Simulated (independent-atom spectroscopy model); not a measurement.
Simulated survey. Each area is atoms × Dirac-Hartree-Slater cross section × dipole angular factor (unpolarised light) × TPP-2M mean free path, with flat transmission and tabulated elemental binding energies, so there are no chemical shifts. The TPP-2M gap parameter is set to 0, which shortens the paths if the solid is an insulator. Listed are full shells bound by more than 14 eV, with kinetic energy above 150 eV and area above 1 % of the strongest (a doublet is listed only if both partners pass the cuts on binding and kinetic energy, and then whole if its stronger partner passes 1 %); Auger lines and the 2s levels of N, O and F are left out, and shallow levels are bands in real solids. Conditions: photon energy 1486.7 eV, 45° between source and analyser; density 6.284 g/cm³.

Question: Every element of the compound shows at least one peak. Which elements are present, and in what ratio?

```
binding energy (eV)  relative intensity
               23.8                13.2
               26.9                 9.4
               32.6                11.9
               58.7                 6.2
               92.6                 9.9
              119.0                 3.7
              157.0               100.0
              159.3                 3.6
              162.3                78.4
              440.1                80.2
              453.8                57.7
              460.2                29.7
              464.0                54.7
              532.0                78.0
              560.9                31.2
              678.8                31.9
              805.2                 9.1
              939.0                 6.8
```

In this model the signal per atom, relative to the largest, is 1.00 for the peak at 157.0, 0.289 for the peak at 453.8, 0.142 for the peak at 532.0.

Answer: Ti₄Bi₂O₁₁. Assignments: 23.8 Bi 5d5/2, 26.9 Bi 5d3/2, 32.6 Ti 3p, 58.7 Ti 3s, 92.6 Bi 5p3/2, 119.0 Bi 5p1/2, 157.0 Bi 4f7/2, 159.3 Bi 5s, 162.3 Bi 4f5/2, 440.1 Bi 4d5/2, 453.8 Ti 2p3/2, 460.2 Ti 2p1/2, 464.0 Bi 4d3/2, 532.0 O 1s, 560.9 Ti 2s, 678.8 Bi 4p3/2, 805.2 Bi 4p1/2, 939.0 Bi 4s. Intensity over signal per atom gives Bi 100.0/1.00 ≈ 100, Ti 57.7/0.289 ≈ 200, O 78.0/0.142 ≈ 550, in the ratio 2 : 4 : 11.
